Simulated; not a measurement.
# As started on a C site next to a C vacancy in diamond, 63 atoms, charge −2

Theory: DFT, PBEsol, PAW, plane waves.

Command:

```sh
dft run in.yaml --threads 2 --pin off --max-ram 30400MiB --runs-dir r --events-out ev --progress --plain --backend cuda --devices 0, --max-vram 18GiB
```

The input less its lattice and atoms (starting moments on atoms near the defect: 1 μB in all):

```yaml
crystal:
  symmetry: { detect: false }
kpoints:
  mp_grid: { grid: [1, 1, 1], shift: [0.25, 0.25, 0.25] }
hamiltonian:
  xc: pbesol
total_charge: -2
magnetization:
  spin_polarized: true
scf:
  occupations: { method: fermi_dirac, width: 0.01 }
relax:
  f_tol: 0.03
  max_steps: 80
  escape_saddle: false
  adjacent_minimum: "off"
output:
  forces: true
  eigenvalues: true
  populations: true
  charged_corrections: { epsilon: 5.7 }
  write_density: true
  write_potential: true
  elf: true
  volumetric_format: npy
```

Start:

```xyz
63
Lattice="7.1076 0.0000 0.0000 0.0000 7.1076 0.0000 0.0000 0.0000 7.1076" Properties=species:S:1:pos:R:3 pbc="T T T"
C     0.0169    0.0061    7.1002
C     0.0050    0.0403    3.5557
C     7.1067    3.5337    7.1062
C     0.0020    3.5240    3.5415
C     3.5295    0.0041    0.0040
C     3.5543    7.1039    3.5326
C     3.5410    3.5561    7.0837
C     0.8885    0.8928    0.9118
C     0.8848    0.8700    4.4570
C     0.8694    4.4522    0.9128
C     0.8724    4.4365    4.4533
C     4.4611    0.8804    0.9412
C     4.4642    0.8504    4.4621
C     4.4285    4.4518    0.8513
C     1.7571    1.7825    0.0085
C     1.8013    1.7877    3.5600
C     1.7778    5.3256    7.0867
C     1.8110    5.3382    3.5387
C     5.3347    1.7466    7.0831
C     5.3091    1.7928    3.5442
C     5.3331    5.3203    7.0985
C     5.3626    5.3186    3.5777
C     2.6859    2.6626    0.8747
C     2.6589    2.6476    4.4799
C     2.6702    6.1869    0.8861
C     2.6722    6.2327    4.4437
C     6.2022    2.6853    0.8998
C     6.2219    2.6562    4.4383
C     6.1945    6.1998    0.9004
C     6.2086    6.1562    4.4241
C     1.7788    7.0961    1.7310
C     1.7719    0.0008    5.3570
C     1.7704    3.5248    1.8026
C     1.7804    3.5259    5.2839
C     5.3088    0.0130    1.7895
C     5.3390    7.0978    5.3294
C     5.3302    3.5507    1.7913
C     5.3249    3.5826    5.3375
C     2.6461    0.9112    2.6758
C     2.6578    0.9083    6.2462
C     2.6711    4.4222    2.6144
C     2.6931    4.4300    6.2323
C     6.2043    0.8548    2.6728
C     6.2141    0.8767    6.2104
C     6.2337    4.4437    2.6622
C     6.2099    4.4530    6.2277
C     7.1014    1.7662    1.7900
C     7.0990    1.7878    5.3019
C     7.0897    5.3091    1.7958
C     0.0091    5.3263    5.3572
C     3.5538    1.7709    1.7807
C     3.5629    1.7577    5.3495
C     3.5270    5.3407    1.7558
C     3.5858    5.3419    5.3353
C     0.9157    2.6795    2.6428
C     0.8771    2.6503    6.2104
C     0.9191    6.2118    2.6439
C     0.8752    6.2232    6.2005
C     4.4623    2.6867    2.6707
C     4.4458    2.6764    6.2226
C     4.4185    6.1760    2.6539
C     4.4265    6.2118    6.2311
As    3.5773    3.5754    3.5283
```

Steps:

```
 step  energy less the first (eV)  largest force component (eV/Å)
start                       0.000                          14.958
    1                      -6.156                           9.087
    2                      -8.980                           5.207
    3                     -10.264                           3.048
    4                     -10.869                           0.354
    5                     -10.881                           0.030
    6                     -10.881                           0.005
```

A structure on the way, about -10.26 eV from the start:

```
C As
1.0
     7.10761    0.00000    0.00000
     0.00000    7.10761    0.00000
     0.00000    0.00000    7.10761
C As
62 1
Direct
  0.99814 0.99782 0.99765
  0.99866 0.99862 0.49955
  0.99932 0.49924 0.99944
  0.00027 0.49946 0.49946
  0.49980 0.99761 0.99840
  0.49980 0.99852 0.50053
  0.49942 0.49918 0.00035
  0.12530 0.12398 0.12444
  0.12294 0.12291 0.62375
  0.12381 0.62339 0.12350
  0.12364 0.62361 0.62502
  0.62463 0.12315 0.12384
  0.62427 0.12336 0.62471
  0.62470 0.62401 0.12346
  0.25059 0.24907 0.00129
  0.25165 0.25032 0.50349
  0.24622 0.74856 0.00136
  0.24441 0.75549 0.49844
  0.74907 0.24589 0.00045
  0.75609 0.24530 0.49890
  0.74741 0.74671 0.99553
  0.75405 0.75145 0.48327
  0.37698 0.37596 0.12800
  0.36873 0.36928 0.64050
  0.37374 0.87709 0.12259
  0.37080 0.87619 0.62722
  0.87781 0.37288 0.12218
  0.87814 0.37164 0.62738
  0.87329 0.87274 0.12167
  0.86849 0.86789 0.61920
  0.24994 0.00098 0.25024
  0.24585 0.00000 0.74870
  0.25097 0.50346 0.25134
  0.24450 0.49704 0.75606
  0.74973 0.00060 0.24616
  0.74617 0.99436 0.74675
  0.75649 0.49721 0.24471
  0.75411 0.48623 0.75435
  0.37782 0.12712 0.37729
  0.37408 0.12150 0.87686
  0.36914 0.64007 0.36934
  0.37039 0.62579 0.87882
  0.87750 0.12245 0.37378
  0.87222 0.12111 0.87276
  0.87883 0.62641 0.36979
  0.87043 0.61941 0.87067
  0.00248 0.24934 0.24965
  0.00031 0.24598 0.74923
  0.00121 0.74848 0.24548
  0.99529 0.74662 0.74733
  0.50450 0.25015 0.25087
  0.49806 0.24520 0.75563
  0.49818 0.75561 0.24477
  0.48354 0.75059 0.75378
  0.12833 0.37660 0.37695
  0.12205 0.37269 0.87762
  0.12231 0.87686 0.37360
  0.12201 0.87260 0.87291
  0.64105 0.37046 0.37091
  0.62702 0.37145 0.87754
  0.62699 0.87723 0.37098
  0.61934 0.86818 0.86927
  0.54273 0.54405 0.54187
```

End:

```xyz
63
Lattice="7.1076 0.0000 0.0000 0.0000 7.1076 0.0000 0.0000 0.0000 7.1076" Properties=species:S:1:pos:R:3 pbc="T T T"
C     7.0944    7.0901    7.0940
C     7.1000    7.0956    3.5457
C     7.1001    3.5418    7.0996
C     7.1044    3.5428    3.5467
C     3.5462    7.0957    7.0995
C     3.5471    7.1000    3.5466
C     3.5471    3.5428    7.1039
C     0.8876    0.8833    0.8872
C     0.8820    0.8777    4.4355
C     0.8822    4.4315    0.8817
C     0.8778    4.4306    4.4345
C     4.4359    0.8778    0.8816
C     4.4350    0.8735    4.4345
C     4.4350    4.4306    0.8773
C     1.7759    1.7715    0.0096
C     1.7930    1.7887    3.5748
C     1.7489    5.3187    0.0035
C     1.7419    5.3539    3.5327
C     5.3231    1.7445    0.0035
C     5.3582    1.7376    3.5327
C     5.3082    5.3039    7.0744
C     5.3613    5.3570    3.4401
C     2.6739    2.6695    0.9068
C     2.6209    2.6165    4.5410
C     2.6590    6.2289    0.8700
C     2.6238    6.2359    4.4485
C     6.2333    2.6546    0.8700
C     6.2403    2.6195    4.4485
C     6.2062    6.2019    0.8640
C     6.1891    6.1847    4.4064
C     1.7758    0.0057    1.7754
C     1.7488    7.1073    5.3226
C     1.7931    3.5709    1.7926
C     1.7419    3.5288    5.3578
C     5.3231    7.1073    1.7484
C     5.3082    7.0706    5.3078
C     5.3583    3.5288    1.7414
C     5.3613    3.4364    5.3608
C     2.6739    0.9029    2.6734
C     2.6590    0.8661    6.2327
C     2.6209    4.5373    2.6204
C     2.6239    4.4446    6.2397
C     6.2332    0.8661    2.6586
C     6.2062    0.8601    6.2057
C     6.2402    4.4446    2.6234
C     6.1892    4.4025    6.1887
C     0.0100    1.7715    1.7754
C     0.0040    1.7445    5.3226
C     0.0040    5.3187    1.7484
C     7.0749    5.3039    5.3078
C     3.5752    1.7887    1.7925
C     3.5331    1.7376    5.3578
C     3.5332    5.3539    1.7414
C     3.4406    5.3570    5.3608
C     0.9072    2.6695    2.6734
C     0.8705    2.6546    6.2328
C     0.8705    6.2289    2.6586
C     0.8645    6.2019    6.2058
C     4.5415    2.6165    2.6204
C     4.4490    2.6195    6.2398
C     4.4490    6.2359    2.6234
C     4.4069    6.1848    6.1887
As    3.9911    3.9867    3.9907
```

The run converged.

Time: 67 s of wall time on one NVIDIA H100 with 2 processor threads, on a host shared with other runs; peak host memory 1.1 GiB.

Problem. How much energy did the relaxation gain, and which atom moved most?

Solution. 10.88 eV in 6 steps, from a start with small random displacements; atom 63 (As) moved 0.74 Å, the median atom 0.04 Å (drift of the whole cell removed).

The moment started at 1 μB and ended at 1.0 μB; no other spin state is shown. The one k point has no symmetry partners, which can distort the end along one axis.
